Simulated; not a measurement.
A starting guess for Tl:

```yaml
crystal:
  lattice:
    - [3.46000, 0.00000, 0.00000]
    - [-1.73000, 2.99645, 0.00000]
    - [0.00000, 0.00000, 5.53254]
  atoms:
    - { symbol: Tl, position: [0.33333, 0.66667, 0.75000] }
    - { symbol: Tl, position: [0.66667, 0.33333, 0.25000] }
```

Q: What pressure does r²SCAN in a plane-wave PAW code find here?

A: 1.8 GPa.

Q: Cell and atoms are relaxed under the start's symmetry. What changes?

A: The volume grows by 5.3 % and the energy changes by -8 meV/atom; space group P6_3/mmc. Structure at the end of this first relaxation, on a coarse k-mesh:
```yaml
crystal:
  lattice:
    - [3.54450, 0.00000, 0.00000]
    - [-1.77225, 3.06963, 0.00000]
    - [0.00000, 0.00000, 5.55251]
  atoms:
    - { symbol: Tl, position: [0.33333, 0.66667, 0.75000] }
    - { symbol: Tl, position: [0.66667, 0.33333, 0.25000] }
```

The cell was relaxed with r²SCAN under the symmetry of its start. Scalar-relativistic: spin–orbit coupling is off unless named, which matters more the heavier the elements.

Potentials: the earlier of the program's two PAW sets. The files were generated under PBE; for other functionals the program regenerates the frozen cores, and for LDA and PBEsol the local potential too.
